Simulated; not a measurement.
An input:

Input:
```yaml
crystal:
  lattice:
    - [-1.717282827, 1.717282827, 1.717282827]
    - [1.717282827, -1.717282827, 1.717282827]
    - [1.717282827, 1.717282827, -1.717282827]
  atoms:
    - { symbol: Li, position: [0.0, 0.0, 0.0] }
kpoints:
  mp_grid: { grid: [17, 17, 17] }
  band_path:
    path:
      - [[0.0, 0.0, 0.0], [0.5, -0.5, 0.5], [0.0, 0.0, 0.5], [0.0, 0.0, 0.0], [0.25, 0.25, 0.25], [0.5, -0.5, 0.5]]  # Γ-H-N-Γ-P-H
      - [[0.25, 0.25, 0.25], [0.0, 0.0, 0.5]]  # P-N
    npoints: 18
basis: { xc_grid: 2 }
hamiltonian:
  xc: pbe
  pseudopotentials: { paw: { folder: ./paw }, kind: paw }
scf:
  n_extra_bands: 8
  convergence: { dr2_threshold: 0.0000000001 }
  occupations: { method: gaussian, width: 0.1 }
checkpoint: { write: metal.run }
output:
  forces: true
  stress: true
  eigenvalues: true
  cutoff_correction: 700 eV
  dos:
    e_range: [-15.0, 12.0]
    de: 0.05
    nscf_kmesh: { grid: [25, 25, 25] }
    projected: { site_lists: { cell: [Li] } }
```

Q: How many symmetry operations and irreducible k-points will the run report?

A: 48 operations, 165 of 4913 k-points.

Q: With a cutoff of 420 eV, how many plane waves at Γ?

A: 381.

It took about 10 core-seconds (a rough figure) on shared server cores.

Space group Im-3m (bcc (W type)). The cell was relaxed with PBE under the symmetry of its start.

Potentials: the earlier of the program's two PAW sets.

The program is a plane-wave DFT code.
